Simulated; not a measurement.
A: AgBr (rock salt), a = b = c = 5.6739 Å, α = β = γ = 90.00°
B: Rb$_{2}$S (anti-fluorite), a = b = c = 7.6737 Å, α = β = γ = 90.00°
C: CoSi2 (fluorite type, space group Fm-3m), a = b = c = 5.312 Å, α = β = γ = 90.00°
D: PbSe (rock salt), a = 6.102 Å, b = 6.102 Å, c = 6.102 Å, α = 90.00°, β = 90.00°, γ = 90.00°

Scan: energy over volume and axial ratio (atoms clamped). All come from one method, each on a k mesh of its own. All were relaxed with their symmetry unable to fall. CoSi2 is run without spin polarisation. Spin-orbit coupling is left out.

**Question.** Order them by shear modulus C′ = (C11 − C12)/2 (fitted) (lowest first) at the level PBEsol (plane waves to 420 eV, PAW, scalar-relativistic).

**Answer.** B (10 GPa), A (19 GPa), C (50 GPa), D (63 GPa)

(A scan under strain: stresses follow from slopes of the energy per volume, elastic moduli from its curvatures.)
